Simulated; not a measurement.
Interlayer sliding in a free bilayer taken from bulk PbI$_{2}$ (CdI2 type): the upper half of the atoms below is shifted in the plane.

```
CELL_PARAMETERS angstrom
      4.55901     0.00000     0.00000
      2.27951     3.94822     0.00000
      0.00000     0.00000    25.75104
ATOMIC_POSITIONS crystal
  I  0.66667 0.66667 0.29051
  Pb 0.00000 0.00000 0.36426
  I  0.33333 0.33333 0.43777
  I  0.66667 0.66667 0.56223
  Pb 0.00000 0.00000 0.63574
  I  0.33333 0.33333 0.70949
```

In-plane vectors a = (4.559, 0.000) Å, b = (2.280, 3.948) Å, area 18.00 Å². The shift is s times the vector a (length 4.559 Å), so s = 1 restores the start. Atoms relax along the normal only. γ = [E(shift) − E(0)] / area.

Calculation: PBE-D3(BJ) (plane waves to 420 eV, PAW, scalar-relativistic). k mesh 8×8×1 (Γ-centred), Fermi-Dirac smearing 0.05 eV. Energies are extrapolated to zero smearing. PbI2 was relaxed with its symmetry unable to fall. Spin-orbit coupling is left out, though I and Pb are heavy. The zero of γ is zero shift.

| s | γ (mJ/m²) |
|---|---|
| 0.000 | 0.0 |
| 0.083 | 6.8 |
| 0.167 | 21.6 |
| 0.250 | 35.5 |
| 0.333 | withheld |
| 0.417 | 51.8 |
| 0.500 | 53.6 |
| 0.583 | 51.8 |
| 0.667 | withheld |
| 0.750 | 35.5 |
| 0.833 | 21.6 |
| 0.917 | 6.8 |

Question: Fit a Fourier form (three harmonics of 1 − cos and sin) to the given rows and predict γ at s = 0.333.

Answer: Least squares on the 10 given rows: γ = (25.92)·[1 − cos(2πs)] + (4.33)·[1 − cos(4πs)] + (1.04)·[1 − cos(6πs)], in mJ/m²; root-mean-square residual 0.17 mJ/m². At 0.333 the fit gives 45.4 mJ/m²; the calculation gives 45.8 mJ/m², so the interpolation is off by -0.4 (-0.9 %). 

(The slope of γ gives the shear force per area between the displaced halves; near zero shift its curvature is an elastic stiffness.)
